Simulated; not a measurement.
YNi2P2 in space group I4/mmm (No. 139; Y on 2a, Ni on 4d, P on 4e) under volume change, plane-wave PAW PBE, shape and atoms relaxed at each volume.

```json
[
 {"V (Å³/atom)": "12.888", "E − E(relaxed) (meV/atom)": "62.2", "P (GPa)": "17.12"},
 {"V (Å³/atom)": "13.313", "E − E(relaxed) (meV/atom)": "26.0", "P (GPa)": "10.40"},
 {"V (Å³/atom)": "13.738", "E − E(relaxed) (meV/atom)": "6.1", "P (GPa)": "4.75"},
 {"V (Å³/atom)": "14.163", "E − E(relaxed) (meV/atom)": "0.0", "P (GPa)": "0.00"},
 {"V (Å³/atom)": "14.588", "E − E(relaxed) (meV/atom)": "5.4", "P (GPa)": "-3.98"},
 {"V (Å³/atom)": "15.012", "E − E(relaxed) (meV/atom)": "20.5", "P (GPa)": "-7.30"},
 {"V (Å³/atom)": "15.437", "E − E(relaxed) (meV/atom)": "43.6", "P (GPa)": "-10.03"}
]
```

What does a third-order Birch–Murnaghan fit give for V₀, B₀ and B′?

V₀ = 14.16 Å³/atom, B₀ = 144 GPa, B′ = 4.9.

The first step of the workflow began from a Materials Project structure, measured or hypothetical; the Crystallography Open Database files this formula in space group No. 139, but the cells were not matched. Its standing as an ambient phase is unchecked. Symmetry was held in the PBE relaxation; of distortions, only those at the zone centre were tested. The run is not spin-polarised.

Potentials: the later of the program's two PAW sets.
